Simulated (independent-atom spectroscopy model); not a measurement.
X-ray reflectivity of LiNbO₃ / MgO

Model calculation of the specular X-ray reflectivity by Parratt recursion with Névot-Croce roughness and Henke factors; no beam divergence or background; θ is the grazing angle of incidence, not 2θ. Photon energy 8047.8 eV; layers from the top.

```
 layer  density (g/cm³)  thickness (nm)  roughness of its top (nm)
LiNbO₃             3.98            54.6                       0.45
   MgO             3.58       substrate                       0.53
```

```tsv
θ (°)	log₁₀ R
0.07	-0.01
0.09	-0.01
0.11	-0.01
0.13	-0.02
0.15	-0.02
0.17	-0.03
0.19	-0.03
0.21	-0.04
0.23	-0.05
0.25	-0.07
0.27	-0.13
0.29	-0.55
0.31	-0.81
0.33	-1.09
0.35	-1.21
0.37	-1.42
0.39	-1.53
0.41	-1.63
0.43	-1.79
0.45	-1.88
0.47	-1.95
0.49	-2.08
0.51	-2.17
0.53	-2.21
0.55	-2.31
0.57	-2.42
0.59	-2.45
0.61	-2.51
0.63	-2.61
0.65	-2.68
0.67	-2.71
0.69	-2.77
0.71	-2.87
0.73	-2.91
0.75	-2.93
0.77	-3.01
0.79	-3.09
0.81	-3.12
0.83	-3.15
0.85	-3.23
0.87	-3.29
0.89	-3.31
0.91	-3.34
0.93	-3.42
0.95	-3.48
0.97	-3.48
0.99	-3.52
1.01	-3.60
1.03	-3.65
1.05	-3.65
```

The reflectivity stays below one half from 0.29° on. Away from its ends the grid shows no minima deeper than 0.02 in log₁₀ R, and log₁₀ R is -3.7 at 1.05°.
